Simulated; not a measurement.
Input file for the program:

Input:
```yaml
crystal:
  lattice:
    - [3.6380909636, 0.0, 0.0]
    - [0.0, 3.6380909636, 0.0]
    - [0.0, 0.0, 3.6380909636]
  atoms:
    - { symbol: Mg, position: [0.0, 0.0, 0.0] }
    - { symbol: Tl, position: [0.5, 0.5, 0.5] }
kpoints:
  mp_grid: { grid: [11, 11, 11] }
  band_path:
    path:
      - [[0.0, 0.0, 0.0], [0.0, 0.5, 0.0], [0.5, 0.5, 0.0], [0.0, 0.0, 0.0], [0.5, 0.5, 0.5], [0.0, 0.5, 0.0]]  # Γ-X-M-Γ-R-X
      - [[0.5, 0.5, 0.5], [0.5, 0.5, 0.0]]  # R-M
    npoints: 18
hamiltonian:
  xc: r2scan
  pseudopotentials: { kind: paw }
scf:
  n_extra_bands: 8
  convergence: { dr2_threshold: 0.0000000001 }
  occupations: { method: gaussian, width: 0.1 }
checkpoint: { write: metal.run }
output:
  forces: true
  stress: true
  eigenvalues: true
  cutoff_correction: 700 eV
  dos:
    e_range: [-15.0, 12.0]
    de: 0.05
    nscf_kmesh: { grid: [17, 17, 17] }
    projected: { site_lists: { cell: [Mg, Tl] } }
```

Output (shortened):

```
Pseudopotential: Mg, paw, valence charge 10
Pseudopotential: Tl, paw, valence charge 13
Functional definition: r2SCAN
Crystal: 2 atoms, lattice volume = 48.153 Å³
Basis set: ecut = 500 eV, 1213 PW (Γ), exchange–correlation on 108×108×108 points (64 copies of the dense FFT grid, shifted against one another)
Bands: 20, of which v1, the nominal top of the filled ones, is band 12 counted from 1 (11 counted from 0)
Symmetry: 48 space group operations
Space group: Pm-3m (ITA 221), of the structure as read, at distance tolerance 3.6e-5 Å
k-points: 56 of 1331
SCF iter   1: F=—  HF=-13385.056483 eV  |F-HF|=—  |Δ(HF+E_count)|=         —  Δρ=9.12e-3  dr2=4.43e-2  dr2_τ=1.09e-2  ethr=1.77e-3  ⟨swp⟩=5.2  Hψ=5609  notcnv=0  defer=62
preconditioner: auto → none
SCF iter   2: F=—  HF=-13385.058499 eV  |F-HF|=—  |Δ(HF+E_count)|=   2.02e-3  Δρ=4.28e-3  dr2=1.56e-2  dr2_τ=4.24e-4  ethr=1.93e-4  ⟨swp⟩=3.0  Hψ=2512  notcnv=0  defer=172
SCF iter   3: F=—  HF=-13385.055347 eV  |F-HF|=—  |Δ(HF+E_count)|=   3.15e-3  Δρ=1.02e-3  dr2=3.77e-4  dr2_τ=3.06e-5  ethr=6.79e-5  ⟨swp⟩=2.0  Hψ=1575  notcnv=0  defer=172
SCF iter   4: F=—  HF=-13385.055311 eV  |F-HF|=—  |Δ(HF+E_count)|=   3.52e-5  Δρ=2.48e-4  dr2=4.53e-5  dr2_τ=9.33e-6  ethr=1.64e-6  ⟨swp⟩=2.1  Hψ=1703  notcnv=0  defer=172
SCF iter   5: F=—  HF=-13385.055311 eV  |F-HF|=—  |Δ(HF+E_count)|=   2.47e-7  Δρ=4.73e-5  dr2=1.48e-6  dr2_τ=5.53e-8  ethr=1.97e-7  ⟨swp⟩=2.2  Hψ=1350  notcnv=0  defer=172
SCF iter   6: F=—  HF=-13385.055309 eV  |F-HF|=—  |Δ(HF+E_count)|=   2.56e-6  Δρ=5.99e-6  dr2=1.99e-8  dr2_τ=6.53e-10  ethr=6.42e-9  ⟨swp⟩=2.4  Hψ=1315  notcnv=0  defer=172
SCF iter   7: F=—  HF=-13385.055309 eV  |F-HF|=—  |Δ(HF+E_count)|=   1.13e-8  Δρ=6.73e-7  dr2=2.44e-10  dr2_τ=7.69e-12  ethr=8.67e-11  ⟨swp⟩=2.2  Hψ=1399  notcnv=0  defer=172
SCF iter   8: F=-13385.055309 eV  HF=-13385.055309 eV  |F-HF|=1.09e-11  |Δ(HF+E_count)|=  1.04e-10  Δρ=3.74e-8  dr2=3.10e-13  dr2_τ=2.10e-14  ethr=1.00e-12  ⟨swp⟩=9.0  Hψ=4616  notcnv=0
SCF 1 converged in 8 iterations: F = -13385.055309 eV  dr2 = 3.10e-13
NSCF: frozen V_eff on 110 k-points
NSCF: frozen V_eff on 165 k-points
SCF converged after 8 iterations
Free energy (F): -13385.055309 eV
Harris-Foulkes:  -13385.055309 eV  (|F-HF|=1.09e-11)
Internal energy: -13385.052197 eV  (E = F + TS)
E sigma→0 (E₀):  -13385.053753 eV
Entropy (-TS):   -0.003112 eV (-1.556 meV/atom)
Estimated correction to a cutoff of 700 eV: -0.001580 eV
Fermi energy:    9.237534 eV
--- Per-component energies (eV) ---
  E_band       = -358.092684
  E_kinetic    = 410.099520
  E_local      = -2428.046758  (includes V_loc(G=0)·N_el)
  E_nonlocal   = 412.503374
  E_hartree    = 876.954077
  E_xc         = -245.211949
  E_vxc        = -196.425214  (∫ρ·V_xc dr)
  E_paw        = -10489.286870  (= ΣΔE_a)
  E_vpaw       = -325.276247  (= ΣTr[D̂ρ^β])
  E_aug_tail   = 0.000017  (compensation charges beyond the density's cutoff)
  E_vtau       = 15.144458  (kinetic-family band-sum trace: ∫τ·v_τ [+ j·A + Jᵃ·Aᵃ] dr)
  E_ewald      = -1923.077161
  E_core_change = 1.013553  (= ΣΔE_core)
  E_smearing   = -0.003112  (= −TS)
  E_closure    = 0.000000  (closes the sum)
  Σ components = -13385.055309   (vs F -13385.055309, Δ=0.00e0)
  [band-id]    e_kinetic+e_local+e_nonlocal+2·e_hartree+e_vxc+e_vpaw+e_augmentation_tail+e_vtau = -358.092695   (vs E_band -358.092684, Δ=-1.10e-5)
--- Forces (eV/Å), atoms counted from 1 ---
  atom   1  Mg     0.00000000     0.00000000     0.00000000
  atom   2  Tl     0.00000000     0.00000000     0.00000000
  max |Σ_I F_I| component: 0.0 eV/Å
--- Stress (GPa, compression-positive) ---
        0.000389       0.000000       0.000000
        0.000000       0.000389       0.000000
        0.000000       0.000000       0.000389
  P = ⅓ Tr σ = 0.0004 GPa (0.004 kbar)
--- Band table (eV; the first three rows and the last of 56) ---
  k-point 0: bands = ["-70.5343", "-35.6296", "-35.6296", "-35.6296", "-3.0833", "-3.0833", "-2.7150", "-2.7150", "-2.7150", "-0.8870", "11.8064", "11.8064", "11.8064", "13.2538", "14.7436", "14.7436", "23.8823", "23.8823", "23.8823", "24.1554"]
  k-point 1: bands = ["-70.5343", "-35.6299", "-35.6295", "-35.6295", "-3.0803", "-3.0592", "-2.7263", "-2.7263", "-2.7138", "-0.7844", "10.4772", "11.9225", "11.9225", "13.7385", "14.7901", "15.8210", "22.4396", "22.4396", "23.0247", "23.2444"]
  k-point 2: bands = ["-70.5343", "-35.6307", "-35.6295", "-35.6295", "-3.0722", "-2.9972", "-2.7563", "-2.7563", "-2.7106", "-0.4744", "8.6135", "12.2616", "12.2616", "14.0845", "14.9255", "18.0373", "20.7647", "20.7647", "21.5000", "21.8882"]
  k-point 55: bands = ["-70.5339", "-35.6326", "-35.6326", "-35.6326", "-3.0408", "-3.0380", "-3.0380", "-2.5184", "-2.5184", "5.2320", "8.7924", "8.8746", "8.8746", "11.3370", "11.5959", "11.5959", "12.7741", "29.1246", "29.1246", "29.6047"]
```

Cost: roughly 21 core-seconds on shared cores.

The first step of the workflow began from a Materials Project structure, measured or hypothetical; the Crystallography Open Database files this formula in space group No. 221, but the cells were not matched. Whether it is the stable phase at ambient conditions was not checked. The cell was relaxed with r²SCAN under the symmetry of its start; whether a distortion lowers the energy is not shown. Scalar-relativistic: spin–orbit coupling is off unless named, which matters more the heavier the elements.

Potentials: the later of the program's two PAW sets.

The program is a plane-wave DFT code.
